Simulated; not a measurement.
Here is the system:

K2Te:
Space group Fm-3m (No. 225); a = b = c = 8.231 Å, α = β = γ = 90.00°

```json
[
 {"atom": "K", "site": "8c", "symmetry": "-43m", "x": "0.2500", "y": "0.2500", "z": "0.2500"},
 {"atom": "Te", "site": "4a", "symmetry": "m-3m", "x": "0.0000", "y": "0.0000", "z": "0.0000"}
]
```
(The calculation used a cell of 3 atoms; values per cell refer to that cell.)

This is the PBE-relaxed structure.

### Question
All from DFT-PBE with PAW potentials, unless another level is named. Give the band gap.

### Answer
2.14 eV (indirect).

### Question
What about the smallest direct gap on the standard path?

### Answer
2.19 eV.

### Question
Predict the formation energy from the elements (no fitted shifts).

### Answer
-1.03 eV/atom.

### Question
Predict the valence-band maximum.

### Answer
at L.

The first step of the workflow began from a Materials Project structure, measured or hypothetical; the Crystallography Open Database files this formula in space group No. 225, but the cells were not matched. Its standing as an ambient phase is unchecked. The cell was relaxed with PBE under the symmetry of its start; whether a distortion lowers the energy is not shown. The references are the lowest solids computed at this level, not always the standard phases. Spin–orbit coupling is left out wherever it is not named.

Potentials: the later of the program's two PAW sets.
